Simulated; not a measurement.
Is this ScF2 stable against decomposition?

Computed with DFT PBE, scalar-relativistic, plane waves, PAW. All cells share a 420 eV cutoff and Γ-centred k meshes spaced about 0.3 Å⁻¹ or finer (0.25 for metals, 2π included). No spin polarisation.

The zero of energy is the elements' standard structures at the same level (F₂ as a molecule); no fitted shifts are applied.

These are static total energies at zero pressure.

The competitors are the elements and 1 reference phase of this chemical system (from databases or known types: ScF3), relaxed at the same level; other known phases may be missing.

The candidate was reached from: a relaxed cell, shaken at random and relaxed again.

```cif
data_structure
_symmetry_space_group_name_H-M 'Cmmm'
_symmetry_Int_Tables_number 65
_cell_length_a 3.9085
_cell_length_b 13.6753
_cell_length_c 4.0169
_cell_angle_alpha 90.000
_cell_angle_beta 90.000
_cell_angle_gamma 90.000
_cell_volume 214.70
loop_
_atom_site_label
_atom_site_type_symbol
_atom_site_symmetry_multiplicity
_atom_site_Wyckoff_symbol
_atom_site_fract_x
_atom_site_fract_y
_atom_site_fract_z
_atom_site_occupancy
Sc1 Sc 4 i 0.00000 0.88048 0.00000 1
F1 F 4 j 0.00000 0.86054 0.50000 1
F2 F 4 i 0.50000 0.83784 0.00000 1
```

Question: Into what would it decompose?

Answer: Its formation energy is -3.358 eV/atom. The lowest competing mixture at this composition is this:

```json
{"phase": "Sc", "space group": "-", "source": "element", "share of atoms": "0.1111", "ΔE_f (eV/atom)": "0.000"}
{"phase": "ScF3", "space group": "Pm-3m (No. 221)", "source": "Materials Project", "share of atoms": "0.8889", "ΔE_f (eV/atom)": "-3.968"}
```

The mixture lies at -3.527 eV/atom, and the candidate lies 169 meV/atom above it. The candidate matches no cell in the subsets of the Crystallography Open Database and the Materials Project at hand. It is metastable at best. Phonons aren't part of this comparison.
